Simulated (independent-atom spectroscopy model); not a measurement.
**X-ray reflectivity of Sn / Si**

Calculated: specular X-ray reflectivity by Parratt recursion with Névot-Croce roughness and Henke factors; no beam divergence or background; θ is the grazing angle of incidence, not 2θ. Photon energy 8047.8 eV; layers from the top.

| layer | density (g/cm³) | thickness (nm) | roughness of its top (nm) |
| --- | --- | --- | --- |
| Sn | 6.69 | 2.01 | 0.64 |
| Si | 2.33 | substrate | 0.51 |

```csv
θ (°),log₁₀ R
0.1,-0.03
0.15,-0.05
0.2,-0.09
0.25,-0.71
0.3,-1.09
0.35,-1.33
0.4,-1.51
0.45,-1.67
0.5,-1.81
0.55,-1.93
0.6,-2.05
0.65,-2.16
0.7,-2.27
0.75,-2.38
0.8,-2.49
0.85,-2.59
0.9,-2.70
0.95,-2.80
1,-2.91
1.05,-3.02
1.1,-3.13
1.15,-3.24
1.2,-3.35
1.25,-3.47
1.3,-3.59
1.35,-3.71
1.4,-3.84
1.45,-3.97
1.5,-4.10
1.55,-4.25
1.6,-4.39
1.65,-4.55
1.7,-4.71
1.75,-4.88
1.8,-5.06
1.85,-5.25
1.9,-5.46
1.95,-5.69
2,-5.95
2.05,-6.23
2.1,-6.56
2.15,-6.94
2.2,-7.32
2.25,-7.44
2.3,-7.28
2.35,-7.11
2.4,-6.98
2.45,-6.90
2.5,-6.85
2.55,-6.83
```

The reflectivity stays below one half from 0.25° on. Away from its ends the grid shows 1 minimum deeper than 0.02 in log₁₀ R, and log₁₀ R is -6.8 at 2.55°.
